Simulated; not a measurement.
GdGa$_{2}$:
```cif
data_Ga2Gd
_chemical_formula_sum 'Gd1 Ga2'
_space_group_name_H-M_alt 'P 1'
_space_group_IT_number 1
_cell_length_a 4.19654
_cell_length_b 4.19654
_cell_length_c 4.18407
_cell_angle_alpha 90.000
_cell_angle_beta 90.000
_cell_angle_gamma 120.000
loop_
_space_group_symop_operation_xyz
  'x, y, z'
loop_
_atom_site_label
_atom_site_type_symbol
_atom_site_fract_x
_atom_site_fract_y
_atom_site_fract_z
_atom_site_occupancy
Gd1 Gd 0.00000 0.00000 0.00000 1
Ga1 Ga 0.33333 0.66667 0.50000 1
Ga2 Ga 0.66667 0.33333 0.50000 1
```
Starting moments (μB, in the order of the atoms Gd Ga Ga): 7.4 0.0 0.0.

Relaxed with r²SCAN.

Problem. Which orbitals make up the states near the Fermi level in r²SCAN in a plane-wave PAW code?

Solution. Within 0.5 eV of the Fermi level: Gd 5d 60 %, Ga 4p 34 %. Projections are on Löwdin-orthogonalised atomic valence shells; empty p or d shells of many metals are not among them.

Problem. Tabulate the density of states.

Solution. States/eV per cell of 3 atoms, in 0.25 eV bins, energy from the Fermi level.

```
E (eV)  total  Gd 4f  Gd 5d  Ga 4p
------  -----  -----  -----  -----
-7.85    1.11   0.00   0.17   0.29
-7.60    1.04   0.01   0.15   0.28
-7.35    0.50   0.00   0.07   0.15
-7.10    0.26   0.00   0.04   0.08
-6.85    0.03   0.00   0.00   0.01
-6.60    0.33   0.01   0.05   0.13
-6.35    0.75   0.03   0.10   0.29
-6.10    0.84   0.09   0.10   0.32
-5.85    0.99   0.27   0.09   0.31
-5.60   21.08  20.47   0.07   0.28
-5.35    7.30   6.75   0.08   0.24
-5.10    0.73   0.20   0.08   0.24
-4.85    0.51   0.06   0.07   0.20
-4.60    0.46   0.03   0.07   0.20
-4.35    0.45   0.02   0.07   0.21
-4.10    0.50   0.01   0.08   0.26
-3.85    0.63   0.01   0.09   0.36
-3.60    0.65   0.01   0.10   0.40
-3.35    0.68   0.01   0.10   0.43
-3.10    0.86   0.01   0.13   0.58
-2.85    1.23   0.01   0.18   0.86
-2.60    1.42   0.01   0.24   0.99
-2.35    1.44   0.01   0.29   0.98
-2.10    1.42   0.01   0.31   0.96
-1.85    1.56   0.01   0.34   1.08
-1.60    1.69   0.01   0.38   1.18
-1.35    1.93   0.02   0.50   1.31
-1.10    2.09   0.02   0.69   1.29
-0.85    2.28   0.02   0.92   1.27
-0.60    1.91   0.03   0.87   0.96
-0.35    1.23   0.02   0.67   0.50
-0.10    1.15   0.02   0.69   0.39
0.15     1.02   0.03   0.65   0.30
0.40     0.97   0.05   0.63   0.25
0.65     0.90   0.08   0.57   0.20
0.90     0.68   0.14   0.37   0.14
1.15     0.90   0.45   0.23   0.14
1.40     4.62   3.32   0.68   0.39
1.65    21.62  20.20   0.78   0.31
1.90     3.58   2.13   0.86   0.33
2.15     1.25   0.11   0.67   0.24
2.40     1.52   0.16   0.86   0.26
2.65     2.23   0.28   1.13   0.38
2.90     2.17   0.20   1.13   0.38
3.15     2.20   0.11   1.24   0.37
3.40     2.43   0.07   1.53   0.38
3.65     2.98   0.07   1.98   0.45
3.90     3.04   0.05   1.94   0.49
4.15     2.50   0.05   1.42   0.47
4.40     2.15   0.03   1.18   0.39
4.65     2.38   0.03   1.34   0.43
```

Space group P6/mmm. The workflow started from an entry of the Crystallography Open Database (COD). Its standing as an ambient phase is unchecked. The cell was relaxed with r²SCAN under the symmetry of its start; its stability against distortions is not shown here. Magnetic state: ferromagnetic, the only order run, not a proven ground state. The cell computed holds one magnetic atom, so no antiferromagnetic order was within reach. The 4f shell of Gd is half filled, with seven electrons of one spin, so this spin state leaves no choice of 4f orbital occupation. No Hubbard U is applied. Spin–orbit coupling is left out wherever it is not named.

Potentials: the later of the program's two PAW sets.
